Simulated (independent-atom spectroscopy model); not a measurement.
Angle-resolved photoemission from 4.8 nm Bi₂Se₃ on SrTiO₃

Calculated: angle-resolved photoelectron peak ratio of a uniform film on a substrate, with effective attenuation lengths from TPP-2M inelastic mean free paths (nominal band gaps) corrected for elastic scattering by the single-scattering albedo, Dirac-Hartree-Slater cross sections, magic-angle geometry in the dipole approximation. Angles are from the surface normal. Film Bi₂Se₃ (6.2 g/cm³) on SrTiO₃ (5.12 g/cm³), photon energy 1486.7 eV, peaks Bi 4f7/2 (film) and O 1s (substrate).

Attenuation lengths: 2.34 nm for the film peak in the film, 1.79 nm for the substrate peak in the film and 1.58 nm in the substrate.

The ratio is R = R∞·[1 − exp(−d/(L_f cos θ))]/exp(−d/(L_s cos θ)), with L_f and L_s the first two lengths and R∞ = 1.576 the ratio of the bulk signals, which holds the third.

```
emission angle (°)  film/substrate ratio
                 0                  20.1
                10                  21.1
                20                  24.3
                30                  31.7
                40                  48.8
                45                  66.3
                50                  98.3
                55                   165
```
